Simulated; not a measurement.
## Is this Fe5Pt stable against decomposition?

Theory: DFT PBE, scalar-relativistic, plane waves, PAW. Settings: cutoff 420 eV, Γ-centred meshes spaced at most about 0.3 Å⁻¹, and about 0.25 Å⁻¹ or finer for metals (2π included), Gaussian smearing. Spin is collinear.

Energies over the elements count from the elements' standard structures at the same level, with no fitted energy shifts.

Temperature and zero-point effects are left out. Spin–orbit coupling, which can matter for Pt, is left out. The magnetic state reached may not be the lowest.

The competitors are the elements and 4 reference phases of this chemical system (from databases or known types: Fe2Pt, Fe3Pt, FePt, FePt3), relaxed at the same level; other known phases may be missing.

The candidate was reached from: Fe and Pt ordered on fcc sites.

```
CELL_PARAMETERS angstrom
2.89134 0.00000 0.00000
0.00000 2.89134 0.00000
0.00000 0.00000 8.98397
ATOMIC_POSITIONS crystal
Fe 0.50000 0.50000 0.18796
Fe 0.00000 0.00000 0.34178
Fe 0.50000 0.50000 0.50000
Fe 0.00000 0.00000 0.65822
Fe 0.50000 0.50000 0.81204
Pt 0.00000 0.00000 0.00000
```

The lowest competing mixture at this composition:

```
phase       space group   source  share of atoms  ΔE_f (eV/atom)
   Fe                 -  element          0.6667         -0.0018
 FePt  P4/mmm (No. 123)      COD          0.3333          -0.229
```

The lowest database cell of Fe (-0.0018) lies slightly below the reference, hence the non-zero entry.

Question: What are the hull's energy here, the candidate's formation energy and its margin?

Answer: The hull lies at -0.078 eV/atom, the weighted sum of the last column. The candidate has -0.045 eV/atom, which is 33 meV/atom above it. The candidate matches no cell in the subsets of the Crystallography Open Database and the Materials Project at hand. That margin is within the range where metastable phases are often made. Whether it is a true minimum wasn't tested by phonons. It carries parallel moments up to 2.6 μB.
